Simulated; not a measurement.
MoSe$_{2}$ in space group P6_3/mmc (No. 194; Mo on 2d, Se on 4f) at seven volumes, plane-wave PAW PBE+D3(BJ), shape and atoms relaxed at each. One row is withheld.

```tsv
V (Å³/atom)	P (GPa)	gap on the k-mesh (eV)
17.960	6.87	0.44
18.552	3.94	0.55
19.145	1.67	0.66
19.737	-0.01	0.77
20.329	-1.17	0.88
20.921	?	?
21.513	-2.32	1.10
```

Q: Fit the shown pressures and predict the withheld one.

A: P = (3/2)B₀(x^(7/2) − x^(5/2))[1 + (3/4)(B′ − 4)(x − 1)] with x = (V₀/V)^(2/3). Least squares on the six rows gives V₀ = 19.745 Å³/atom, B₀ = 45.3 GPa, B′ = 10.78. At V = 20.921, x = 0.9622 and P = -1.89 GPa. The run itself gave -1.92 GPa.

Q: Do the same for the gap.

A: A parabola in y = ln(V/V₀) gives E_g = 0.77 + (3.7)y + (2)y² eV; at y = 0.0579 that is 0.99 eV. The run gave 0.99 eV.

The PBE+D3(BJ) relaxation kept the symmetry of its start; phonons on a q-mesh show no instability. The run is not spin-polarised. Spin–orbit coupling is left out wherever it is not named.

Potentials: the later of the program's two PAW sets.
